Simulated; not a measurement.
## Two-dimensional ZrN$_{4}$Si$_{2}$, first-principles data

ZrN$_{4}$Si$_{2}$:
```xyz
7
Lattice="3.0553 0.0000 0.0000 -1.5277 2.6460 0.0000 0.0000 0.0000 40.0000" Properties=species:S:1:pos:R:3 pbc="T T F"
N      0.0000     1.7640    16.5283
Si     1.5277     0.8820    17.0059
N      1.5277     0.8820    18.7565
Zr     0.0000     0.0000    20.0000
N      0.0000     1.7640    21.2435
Si     0.0000     1.7640    22.9941
N      1.5277     0.8820    23.4717
```
The layer is periodic in x and y and isolated along z.

Method: plane-wave PAW PBE. Lattice and atoms are relaxed at this level; other levels are named.

Structure:

```
Item                                        Result
-------------------------------------  -----------
In-plane lattice                       a = 3.055 Å
Distance between the outermost nuclei       6.94 Å
```

Electronic structure:

```
Quantity                                                                                        Value
--------------------------------------------------------------------  -------------------------------
Band gap                                                                           0.99 eV (indirect)
Valence-band maximum                                                                             at Γ
Conduction-band minimum                                                                          at M
Ionisation potential (Kohn–Sham)                                                              6.36 eV
Electron affinity (Kohn–Sham)                                                                 5.37 eV
Electron effective mass, in the valley at M                            0.20 along x, 1.4 along y (mₑ)
Hole effective mass, in the valley at Γ                               band 1: 1.0 mₑ; band 2: 0.33 mₑ
Electron effective mass with spin–orbit coupling, in the valley at M   0.20 along x, 1.4 along y (mₑ)
Hole effective mass with spin–orbit coupling, in the valley at Γ                              0.50 mₑ
Gap with spin–orbit coupling                                                                  0.98 eV
```

Space group P-3m1 (MA2Z4 (octahedral core, outer Z over the far inner Z)-type). The layer was typed in or built on a layer type; whether it exists free-standing was not checked. The PBE relaxation kept the symmetry of its start; its stability against distortions is not shown here. The run is not spin-polarised. Scalar-relativistic: spin–orbit coupling is off unless named, which matters more the heavier the elements.

Potentials: the later of the program's two PAW sets.
